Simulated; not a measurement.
The relaxed structure here is a generated cell of Pb: the first start was made by placing the elements on the sites of a structure type, and the end was not matched to a known phase here, so it may be hypothetical. Known forms of Pb include space group No. 225.

One stationary structure of Pb. Space group P6/mmm (No. 191), AFLOW prototype A_hP1_191_a (A_f, as in Sn). The numbers are results of r2SCAN (plane waves to 500 eV, PAW, scalar-relativistic), not measurements.

```cif
data_Pb
_chemical_formula_sum 'Pb1'
_space_group_name_H-M_alt 'P 1'
_space_group_IT_number 1
_cell_length_a 3.38562
_cell_length_b 3.38562
_cell_length_c 3.23125
_cell_angle_alpha 90.000
_cell_angle_beta 90.000
_cell_angle_gamma 120.014
loop_
_space_group_symop_operation_xyz
  'x, y, z'
loop_
_atom_site_label
_atom_site_type_symbol
_atom_site_fract_x
_atom_site_fract_y
_atom_site_fract_z
_atom_site_occupancy
Pb1 Pb 0.00000 0.00000 0.00000 1
```

```yaml
volume_per_atom: 32.07 Å³
band_gap: zero (metallic)
Density of states at the Fermi level: about 0.49 states/eV/atom (0.05 eV Fermi–Dirac broadening, 16×16×14 k-mesh)
shortest_distances: Pb–Pb 3.23 Å
k-mesh: 16×16×14
```

No spin polarisation in the result.

The run could not lose the symmetry of its start: the end is stationary, and may be a saddle point rather than a minimum.

It was reached from a disturbed copy of a Pm-3m (No. 221) cell (simple cubic type), against which it lies -0.07 eV/atom.
